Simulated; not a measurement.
Eu:
```yaml
crystal:
  lattice:
    - [-2.22278, 2.22278, 2.22278]
    - [2.22278, -2.22278, 2.22278]
    - [2.22278, 2.22278, -2.22278]
  atoms:
    - { symbol: Eu, position: [0.00000, 0.00000, 0.00000], spin: 7.8 }
```

Relaxed with r²SCAN. Special points in fractions of this cell's reciprocal vectors: Γ (0.000, 0.000, 0.000); H (0.500, -0.500, 0.500); N (0.000, 0.000, 0.500); P (0.250, 0.250, 0.250).

Problem. List the band energies nearest the Fermi level at these points for plane-wave PAW r²SCAN.

Solution. In eV from the Fermi level; about four levels below and three above (degenerate sets whole), none deeper than 8.9 eV; points with the same levels are listed once.

```csv
k,below,above
Γ ↑,-0.58 -0.58 -0.58 -0.55,1.99 1.99 1.99
H ↑,-0.70 -0.70 -0.70 -0.50 -0.50 -0.50,4.82 4.82 4.82
N ↑,-0.59 -0.57 -0.56 -0.55,0.27 0.48 3.51
P ↑,-0.56 -0.56 -0.56 -0.18 -0.18 -0.18,4.29 4.31 4.31
Γ ↓,-3.08,3.26 3.26 3.26
H ↓,–,0.19 0.19 5.02 5.02 5.02
N ↓,-0.44,1.75 2.01 5.07
P ↓,–,1.34 1.34 1.34
```

Space group Im-3m (bcc (W type)). The cell was relaxed with r²SCAN under the symmetry of its start. The final state is ferromagnetic, chosen from 3 collinear starts compared on coarse meshes (ties went to the first, and starts can fall back to one state), not a proven ground state. Textbook magnetic order: helical. The 4f shell is in the valence, and the state reached may lie above the lowest one. Other orbital occupations within this spin state were not tried. No Hubbard U is applied. Scalar-relativistic: spin–orbit coupling is off unless named, which matters more the heavier the elements.

Potentials: the later of the program's two PAW sets.
